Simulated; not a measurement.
CoNiN₂:
```xyz
4
Lattice="1.3442 0.7761 5.7087 -1.3442 0.7761 5.7087 0.0000 -1.5521 5.7087" Properties=species:S:1:pos:R:3 pbc="T T T"
Co     0.0000     0.0000     8.5630
Ni     0.0000     0.0000     0.0000
N      0.0000     0.0000    15.3502
N      0.0000     0.0000     1.7758
```

Relaxed with PBEsol. Special points in fractions of this cell's reciprocal vectors: Γ (0.000, 0.000, 0.000); T (0.500, 0.500, 0.500); H2 (0.821, 0.179, 0.500); H0 (0.500, -0.179, 0.179); L (0.500, 0.000, 0.000); S0 (0.339, -0.339, 0.000); S2 (0.661, 0.000, 0.339); F (0.500, 0.000, 0.500).

List the band energies nearest the Fermi level at these points for DFT-PBEsol with PAW potentials.

In eV from the Fermi level; about four levels below and three above (degenerate sets whole), none deeper than 8.9 eV; points with the same levels are listed once.

```tsv
k	below	above
Γ	-1.51 -1.51 -1.40 -1.40	0.13 0.13 3.72 3.72
T	-1.79 -1.79 -1.50 -1.50 -0.55	1.09 1.09 3.26 3.26
H2	-1.06 -0.92 -0.69 -0.17	0.90 2.45 2.77
L	-0.96 -0.32 -0.32 -0.09	0.93 2.53 2.99
S0	-0.99 -0.97 -0.73 -0.10	0.86 2.50 2.68
F	-1.56 -1.56 -0.96 -0.32 -0.15	0.66 3.24 3.55
```

Space group R-3m. The start of the workflow was typed in or built on a structure type; neither database checked (COD, Materials Project) lists it. Whether it is the stable phase at ambient conditions was not checked. The PBEsol relaxation kept the symmetry of its start; whether a distortion lowers the energy is not shown. The workflow began spin-polarised and lost its moments. Its formation energy is positive at this level, so the cell may be metastable or incomplete.

Potentials: the earlier of the program's two PAW sets. The files were generated under PBE; for other functionals the program regenerates the frozen cores, and for LDA and PBEsol the local potential too.
